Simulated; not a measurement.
TaO₃:
```xyz
4
Lattice="3.9217 0.0000 0.0000 0.0000 3.9217 0.0000 0.0000 0.0000 3.9217" Properties=species:S:1:pos:R:3 pbc="T T T"
Ta     1.9608     1.9608     1.9608
O      0.0000     1.9608     1.9608
O      1.9608     0.0000     1.9608
O      1.9608     1.9608     0.0000
```
The run is spin-polarised; directions of the spins, atom by atom: ↓ ↑ ↑ ↑.

Relaxed with HSE06. Special points in fractions of this cell's reciprocal vectors: Γ (0.000, 0.000, 0.000); X (0.000, 0.500, 0.000); M (0.500, 0.500, 0.000); R (0.500, 0.500, 0.500).

Problem. List the band energies nearest the Fermi level at these points for DFT-HSE06 with PAW potentials.

Solution. In eV from the Fermi level; about four levels below and three above (degenerate sets whole), none deeper than 8.9 eV; points with the same levels are listed once.

```tsv
k	below	above
Γ ↑	-1.95 -1.95 -1.95 -1.52 -1.52 -1.52	4.12 4.12 4.12
X ↑	-2.92 -2.92 -2.20 -1.63 -1.63	4.19 6.80 6.80
M ↑	-2.57 -2.57 -2.30 -0.95	6.86 6.86 8.51
R ↑	-5.30 -5.30 -5.30 -0.94 -0.94 -0.94	8.55 8.55 8.55
Γ ↓	-0.54 -0.54 -0.54 -0.36 -0.36 -0.36	3.82 3.82 3.82
X ↓	-1.74 -0.58 -0.46 -0.46	3.89 7.08 7.08
M ↓	-2.35 -2.35 -1.98 -1.14 -1.14	1.13 7.12 7.12
R ↓	-6.19 -4.47 -4.47 -4.47	1.12 1.12 1.12
```

Space group Pm-3m (ReO3 type). The first step of the workflow began from a Materials Project structure, measured or hypothetical; the Crystallography Open Database copy checked does not list it. Whether it is the stable phase at ambient conditions was not checked. Symmetry was held in the HSE06 relaxation; whether a distortion lowers the energy is not shown. Spin order of the final state: parallel moments on the three oxygens, with a smaller opposite moment on Ta; not a proven ground state. Orders with some oxygen moments reversed, within the cell or from cell to cell, are not shown. Other orbital occupations within this spin state were not tried. The hybrid run found no gap, on a coarse k-mesh. Point labels follow the cell of the run. Scalar-relativistic: spin–orbit coupling is off unless named, which matters more the heavier the elements.

Potentials: the later of the program's two PAW sets.
